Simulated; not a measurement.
## CsCl-type TlAt

Level of theory: DFT, PBEsol, scalar-relativistic, no spin polarisation; plane waves to 600 eV with PAW datasets, Γ-centred 6×6×6 mesh, 0.05 eV Gaussian smearing. The datasets are the program's generated set soft_2.

```yaml
crystal:
  lattice:
    - [4.21484, 0.00000, 0.00000]
    - [0.00000, 4.21484, 0.00000]
    - [0.00000, 0.00000, 4.21484]
  atoms:
    - { symbol: Tl, position: [0.00000, 0.00000, 0.00000] }
    - { symbol: At, position: [0.50000, 0.50000, 0.50000] }
```

The structure was built from a prototype; whether the compound forms in it isn't claimed.

The cell is relaxed to zero pressure at this level.

Elastic constants come from the stress of slightly strained cells with relaxed atoms, in GPa, Voigt order xx, yy, zz, yz, xz, xy in the Cartesian frame of the vectors above.

Task: Give the elastic tensor.

Result: 
```
39.3 14.1 14.1  0.0  0.0  0.0
14.1 39.3 14.1  0.0  0.0  0.0
14.1 14.1 39.3  0.0  0.0  0.0
 0.0  0.0  0.0  8.2  0.0  0.0
 0.0  0.0  0.0  0.0  8.2  0.0
 0.0  0.0  0.0  0.0  0.0  8.2
```

Task: Is the crystal mechanically stable, and what are its polycrystalline moduli?

Result: Stable against homogeneous strain: the smallest eigenvalue of the tensor is 8.2 GPa. Hill averages: K = 23 GPa, G = 9.7 GPa, E = 25 GPa, ν = 0.31.

For a cubic crystal three numbers say it all: C11 = 39.3, C12 = 14.1, C44 = 8.2 GPa. K = (C11 + 2C12)/3 = 22.5 GPa. The two shear moduli are C44 and C′ = (C11 − C12)/2 = 12.6 GPa, so Zener's ratio C44/C′ is 0.65: the crystal is stiffest along ⟨100⟩ and softest along ⟨111⟩. The Cauchy pressure C12 − C44 is 5.9 GPa; pair forces would make it zero if every atom sat on a centre of inversion, as here.

The equation of state, an independent route, gives B0 = 23 GPa, against 23 GPa here.

Cost: 14 s on 4 threads of Arm Neoverse N1, with other jobs on the host, peak memory 0.52 GiB.

 Scalar-relativistic only: spin–orbit splittings of the heavy atoms' levels are missing. The cutoff lies a little under the one recommended for one of the datasets.
